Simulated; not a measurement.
Relaxed-ion elastic tensor of ScTi3N (anti-perovskite, Pm-3m) in GPa (Voigt order), the unnamed program at the PBEsol level (PAW); density 4.55 g/cm³, 14.78 Å³ per atom.

```
 216   111   111   0.0   0.0   0.0
 111   216   111   0.0   0.0   0.0
 111   111   216   0.0   0.0   0.0
 0.0   0.0   0.0  80.1   0.0   0.0
 0.0   0.0   0.0   0.0  80.1   0.0
 0.0   0.0   0.0   0.0   0.0  80.1
```

Is the crystal mechanically stable?

Yes: the smallest eigenvalue of C is 80.1 GPa.

Work out the Voigt, Reuss and Hill averages.

K_V = 146, K_R = 146, K_H = 146; G_V = 69.1, G_R = 66.2, G_H = 67.6 GPa.

Give Young's modulus, Poisson's ratio, Pugh's ratio and the universal anisotropy index.

E = 9KG/(3K + G) = 176 GPa; ν = 0.30; K/G = 2.16 (ductile by the Pugh limit of 1.75); A_U = 5G_V/G_R + K_V/K_R − 6 = 0.22.

Estimate the sound speeds and the Debye temperature.

v_l = √((K + 4G/3)/ρ) = 7200 m/s, v_t = √(G/ρ) = 3850 m/s, mean 4310 m/s; Θ = (h/k)(3n/4πV)^(1/3) v_m = 522 K.

Give the Zener ratio and Young's modulus along [100], [110] and [111].

A = 2C44/(C11 − C12) = 1.53; 1/E = S11 − 2(S11 − S12 − S44/2)Γ with Γ = 0, 1/4, 1/3 gives 141, 183, 203 GPa.

The start of the workflow was typed in or built on a structure type; neither database checked (COD, Materials Project) lists it. Whether it is the stable phase at ambient conditions was not checked. The PBEsol relaxation kept the symmetry of its start; whether a distortion lowers the energy is not shown. The workflow began spin-polarised and lost its moments. As this level gives no gap, shear constants depend on the k-mesh and smearing (Fermi–Dirac, 0.1 eV here).

Potentials: the earlier of the program's two PAW sets. The files were generated under PBE; for other functionals the program regenerates the frozen cores, and for LDA and PBEsol the local potential too.
